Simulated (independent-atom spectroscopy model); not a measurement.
Simulated survey. Each area is atoms × Dirac-Hartree-Slater cross section × dipole angular factor (unpolarised light) × TPP-2M mean free path, with flat transmission and tabulated elemental binding energies, so there are no chemical shifts. The TPP-2M gap parameter is set to 0, which shortens the paths if the solid is an insulator. Listed are full shells bound by more than 14 eV, with kinetic energy above 150 eV and area above 1 % of the strongest (a doublet is listed only if both partners pass the cuts on binding and kinetic energy, and then whole if its stronger partner passes 1 %); Auger lines and the 2s levels of N, O and F are left out, and shallow levels are bands in real solids. Conditions: photon energy 1486.7 eV, 60° between source and analyser; density 3.06 g/cm³.

Question: Which composition gives this spectrum?

| binding energy (eV) | relative intensity |
| --- | --- |
| 28.3 | 19.6 |
| 51.1 | 12.8 |
| 72.6 | 46.4 |
| 117.8 | 68.1 |
| 398.7 | 100.0 |
| 403.6 | 51.3 |
| 498.0 | 68.7 |

In this model the signal per atom, relative to the largest, is 1.00 for the peak at 398.7, 0.227 for the peak at 117.8.

A. Sc₂Al
B. Sc₃Al
C. ScAl₃
D. ScAl₂

Answer: C. Assignments: 28.3 Sc 3p, 51.1 Sc 3s, 72.6 Al 2p, 117.8 Al 2s, 398.7 Sc 2p3/2, 403.6 Sc 2p1/2, 498.0 Sc 2s. Intensity over signal per atom gives Sc 100.0/1.00 ≈ 100, Al 68.1/0.227 ≈ 300, in the ratio 1 : 3.
